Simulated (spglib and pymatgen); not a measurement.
# LaTaO$_{4}$ structure problem

Space group Cmc2₁ (No. 36); a = 3.9516 Å, b = 14.7428 Å, c = 5.6456 Å, α = β = γ = 90.00°

| atom | site | symmetry | x | y | z |
|---|---|---|---|---|---|
| La | 4a | m.. | 0.0000 | 0.1720 | 0.1691 |
| Ta | 4a | m.. | 0.0000 | 0.4148 | 0.2162 |
| O | 4a | m.. | 0.0000 | 0.0871 | 0.7502 |
| O | 4a | m.. | 0.0000 | 0.5305 | 0.0590 |
| O | 4a | m.. | 0.0000 | 0.3009 | 0.4234 |
| O | 4a | m.. | 0.0000 | 0.6636 | 0.4486 |

Q: List the spots of the zero-order Laue zone for the beam along [010].

A: one of each Friedel pair, out to 0.87 1/Å (kinematic intensities, thin crystal, no double diffraction; above 0.5 % of the strongest):

| hkl | g (1/Å) | d (Å) | I (%) |
|---|---|---|---|
| 002 | 0.354 | 2.823 | 61 |
| 200 | 0.506 | 1.976 | 100 |
| 202 | 0.618 | 1.619 | 22 |
| 2 0 -2 | 0.618 | 1.619 | 22 |
| 004 | 0.709 | 1.411 | 23 |
| 204 | 0.871 | 1.148 | 14 |
| 2 0 -4 | 0.871 | 1.148 | 14 |

Coordinates from mp-3998 of the Materials Project (computed, not measured). Analysis: spglib and pymatgen, 0.01 Å.
